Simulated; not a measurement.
ZnF2:
```yaml
crystal:
  lattice:
    - [4.70266, 0.00000, 0.00000]
    - [0.00000, 4.70266, 0.00000]
    - [0.00000, 0.00000, 3.12760]
  atoms:
    - { symbol: Zn, position: [0.00000, 0.00000, 0.00000] }
    - { symbol: Zn, position: [0.50000, 0.50000, 0.50000] }
    - { symbol: F, position: [0.30318, 0.30318, 0.00000] }
    - { symbol: F, position: [0.19682, 0.80318, 0.50000] }
    - { symbol: F, position: [0.69682, 0.69682, 0.00000] }
    - { symbol: F, position: [0.80318, 0.19682, 0.50000] }
```

x, y and z are the axes in which the lattice vectors are written.

Give the high-frequency dielectric tensor and the Born effective charge tensors of the independent atoms from DFPT, r²SCAN (plane waves, PAW).


ε∞:
```
2.38  0.00  0.00
0.00  2.38  0.00
0.00  0.00  2.48
```
Z* of atom 1 (Zn), rows: field, columns: displacement, in e:
```
2.23  0.15  0.00
0.15  2.23  0.00
0.00  0.00  2.42
```
Z* of atom 3 (F), rows: field, columns: displacement, in e:
```
-1.12  -0.40   0.00
-0.40  -1.12   0.00
 0.00   0.00  -1.21
```

Static charges for comparison (Bader): Zn1 +1.53, F3 -0.77 e. Born charges measure polarisation by displacement and can exceed these by far.

Space group P4_2/mnm (rutile). The r²SCAN relaxation kept the symmetry of its start; phonons on a q-mesh show no instability.

Potentials: the later of the program's two PAW sets.
